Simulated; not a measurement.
Values for one crystal, relaxed and computed with PBEsol in a plane-wave PAW code; other levels are named.

Volume per atom: 22.75 Å³
Electronic character: metallic (no gap)
Density of states at the Fermi level: 0.38 states/eV per atom (mean over ±0.08 eV)
Formation energy from the elements (no fitted shifts): -0.054 eV/atom

### Question
Which compound is it?
(A) AlPt3N, anti-perovskite
(B) Bi2TeO2, I4/mmm (Bi on 4e, O on 4d, Te on 2a)
(C) TeW, CsCl type
(D) TePt, Pmma (Pt on 2e, Te on 2f)

### Answer
D, TePt, Pmma (Pt on 2e, Te on 2f)

The start of the workflow was typed in or built on a structure type; neither database checked (COD, Materials Project) lists it. COD files the formula under space group No. 166, 194. Whether it is the stable phase at ambient conditions was not checked. The cell was relaxed with PBEsol under the symmetry of its start; its stability against distortions is not shown here. The run is not spin-polarised. The volume moved by 16 % from the start of the relaxation. The references are the lowest solids computed at this level, not always the standard phases. Spin–orbit coupling is left out wherever it is not named.

Potentials: the earlier of the program's two PAW sets. The files were generated under PBE; for other functionals the program regenerates the frozen cores, and for LDA and PBEsol the local potential too.
